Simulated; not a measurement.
CuCl:
Space group F-43m (No. 216); a = b = c = 5.357 Å, α = β = γ = 90.00°

```
atom  site  symmetry       x       y       z
----  ----  --------  ------  ------  ------
Cu      4a      -43m  0.0000  0.0000  0.0000
Cl      4c      -43m  0.2500  0.2500  0.2500
```
(The calculation used a cell of 2 atoms; values per cell refer to that cell.)

Relaxed with r²SCAN.

### Question
Which orbitals make up the states near the band edges at the r²SCAN level (PAW)?

### Answer
Top 1 eV of the valence band: Cu 3d 83 %, Cl 3p 15 %. Bottom 1 eV of the conduction band: Cu 4s 69 %, Cl 3s 19 %, Cl 3p 9 %. Projections are on Löwdin-orthogonalised atomic valence shells; empty p or d shells of many metals are not among them.

### Question
Tabulate the density of states.

### Answer
States/eV per cell of 2 atoms, in 0.25 eV bins, energy from the valence-band maximum.

| E (eV) | total | Cu 3d | Cl 3p | Cu 4s |
|---|---|---|---|---|
| -7.20 | 0.00 | 0.00 | 0.00 | 0.00 |
| -6.95 | 1.16 | 0.04 | 0.95 | 0.17 |
| -6.70 | 4.27 | 0.19 | 3.42 | 0.62 |
| -6.45 | 1.58 | 0.10 | 1.24 | 0.22 |
| -6.20 | 0.99 | 0.11 | 0.81 | 0.06 |
| -5.95 | 1.99 | 0.20 | 1.69 | 0.07 |
| -5.70 | 2.49 | 0.29 | 2.12 | 0.05 |
| -5.45 | 8.16 | 1.17 | 6.89 | 0.02 |
| -5.20 | 3.35 | 0.70 | 2.64 | 0.00 |
| -4.95 | 0.00 | 0.00 | 0.00 | 0.00 |
| -4.70 | 0.00 | 0.00 | 0.00 | 0.00 |
| -4.45 | 0.00 | 0.00 | 0.00 | 0.00 |
| -4.20 | 0.00 | 0.00 | 0.00 | 0.00 |
| -3.95 | 0.00 | 0.00 | 0.00 | 0.00 |
| -3.70 | 0.00 | 0.00 | 0.00 | 0.00 |
| -3.45 | 0.00 | 0.00 | 0.00 | 0.00 |
| -3.20 | 0.00 | 0.00 | 0.00 | 0.00 |
| -2.95 | 0.00 | 0.00 | 0.00 | 0.00 |
| -2.70 | 0.00 | 0.00 | 0.00 | 0.00 |
| -2.45 | 0.00 | 0.00 | 0.00 | 0.00 |
| -2.20 | 0.00 | 0.00 | 0.00 | 0.00 |
| -1.95 | 0.00 | 0.00 | 0.00 | 0.00 |
| -1.70 | 8.98 | 8.77 | 0.06 | 0.02 |
| -1.45 | 10.94 | 10.68 | 0.10 | 0.04 |
| -1.20 | 4.40 | 4.08 | 0.20 | 0.01 |
| -0.95 | 5.60 | 4.97 | 0.50 | 0.02 |
| -0.70 | 5.86 | 4.90 | 0.84 | 0.02 |
| -0.45 | 2.83 | 2.24 | 0.53 | 0.02 |
| -0.20 | 1.28 | 0.97 | 0.30 | 0.01 |
| 0.05 | 0.10 | 0.07 | 0.03 | 0.00 |
| 0.30 | 0.00 | 0.00 | 0.00 | 0.00 |
| 0.55 | 0.00 | 0.00 | 0.00 | 0.00 |
| 0.80 | 0.00 | 0.00 | 0.00 | 0.00 |
| 1.05 | 0.00 | 0.00 | 0.00 | 0.00 |
| 1.30 | 0.03 | 0.00 | 0.00 | 0.02 |
| 1.55 | 0.05 | 0.00 | 0.00 | 0.03 |
| 1.80 | 0.07 | 0.00 | 0.01 | 0.05 |
| 2.05 | 0.10 | 0.00 | 0.01 | 0.07 |
| 2.30 | 0.12 | 0.00 | 0.02 | 0.08 |
| 2.55 | 0.16 | 0.00 | 0.02 | 0.11 |
| 2.80 | 0.21 | 0.00 | 0.03 | 0.14 |
| 3.05 | 0.28 | 0.00 | 0.04 | 0.18 |
| 3.30 | 0.43 | 0.00 | 0.05 | 0.28 |
| 3.55 | 0.63 | 0.01 | 0.07 | 0.39 |
| 3.80 | 0.95 | 0.01 | 0.09 | 0.45 |
| 4.05 | 1.04 | 0.02 | 0.09 | 0.45 |
| 4.30 | 1.08 | 0.02 | 0.10 | 0.45 |
| 4.55 | 1.05 | 0.02 | 0.09 | 0.42 |
| 4.80 | 0.96 | 0.01 | 0.09 | 0.37 |
| 5.05 | 1.07 | 0.01 | 0.11 | 0.38 |
| 5.30 | 1.04 | 0.01 | 0.11 | 0.32 |
| 5.55 | 1.65 | 0.01 | 0.17 | 0.53 |
| 5.80 | 1.74 | 0.02 | 0.11 | 0.33 |

The r²SCAN relaxation kept the symmetry of its start; phonons on a q-mesh show no instability. No spin polarisation was allowed.

Potentials: the later of the program's two PAW sets.
